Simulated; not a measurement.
**Profile along the Ga–Pt line in Ga2Pt (fluorite type, space group Fm-3m)**

Ga$_{2}$Pt (fluorite type, space group Fm-3m)

```
Ga2Pt
1.0
    0.00000     3.00448     3.00448
    3.00448     0.00000     3.00448
    3.00448     3.00448     0.00000
Ga Pt
2 1
Cartesian
  4.50671   4.50671   4.50671
  1.50224   1.50224   1.50224
  0.00000   0.00000   0.00000
```

Fields along a shortest Ga–Pt line of a {110} plane (2.60 Å), from Ga to Pt, interpolated on the slice's grid (step about 0.2 Å). Calculation: PBE (plane waves to 420 eV, PAW, scalar-relativistic). k mesh 13×13×13. Near the nuclei the fields are pseudised (PAW); where an atom keeps semicore shells as valence, they peak there. Ga2Pt is run without spin polarisation. Ga2Pt was relaxed with its symmetry unable to fall. Spin-orbit coupling is left out, though Pt is heavy. This is a high-temperature form of Ga2Pt.

```json
[
 {"distance from Ga (Å)": "0.00", "valence electron density (e/Å³)": "47.50", "electron localisation function": "x"},
 {"distance from Ga (Å)": "0.13", "valence electron density (e/Å³)": "43.17", "electron localisation function": "x"},
 {"distance from Ga (Å)": "0.26", "valence electron density (e/Å³)": "24.73", "electron localisation function": "x"},
 {"distance from Ga (Å)": "0.39", "valence electron density (e/Å³)": "10.30", "electron localisation function": "x"},
 {"distance from Ga (Å)": "0.52", "valence electron density (e/Å³)": "3.62", "electron localisation function": "0.09"},
 {"distance from Ga (Å)": "0.65", "valence electron density (e/Å³)": "1.42", "electron localisation function": "0.18"},
 {"distance from Ga (Å)": "0.78", "valence electron density (e/Å³)": "0.75", "electron localisation function": "0.25"},
 {"distance from Ga (Å)": "0.91", "valence electron density (e/Å³)": "0.50", "electron localisation function": "0.28"},
 {"distance from Ga (Å)": "1.04", "valence electron density (e/Å³)": "0.41", "electron localisation function": "0.32"},
 {"distance from Ga (Å)": "1.17", "valence electron density (e/Å³)": "0.38", "electron localisation function": "0.38"},
 {"distance from Ga (Å)": "1.30", "valence electron density (e/Å³)": "0.41", "electron localisation function": "0.39"},
 {"distance from Ga (Å)": "1.43", "valence electron density (e/Å³)": "0.52", "electron localisation function": "0.34"},
 {"distance from Ga (Å)": "1.56", "valence electron density (e/Å³)": "0.74", "electron localisation function": "0.32"},
 {"distance from Ga (Å)": "1.69", "valence electron density (e/Å³)": "1.25", "electron localisation function": "0.37"},
 {"distance from Ga (Å)": "1.82", "valence electron density (e/Å³)": "2.36", "electron localisation function": "0.46"},
 {"distance from Ga (Å)": "1.95", "valence electron density (e/Å³)": "4.21", "electron localisation function": "0.56"},
 {"distance from Ga (Å)": "2.08", "valence electron density (e/Å³)": "6.50", "electron localisation function": "0.64"},
 {"distance from Ga (Å)": "2.21", "valence electron density (e/Å³)": "8.80", "electron localisation function": "x"},
 {"distance from Ga (Å)": "2.34", "valence electron density (e/Å³)": "10.62", "electron localisation function": "x"},
 {"distance from Ga (Å)": "2.47", "valence electron density (e/Å³)": "11.71", "electron localisation function": "x"},
 {"distance from Ga (Å)": "2.60", "valence electron density (e/Å³)": "12.07", "electron localisation function": "x"}
]
```

x: too close to a nucleus for the ELF to mean much.

Density on the Ga–Pt line (2.60 Å) at its density minimum, 1.2 Å from Ga: 0.38 e/Å³. ELF at that point: 0.4.
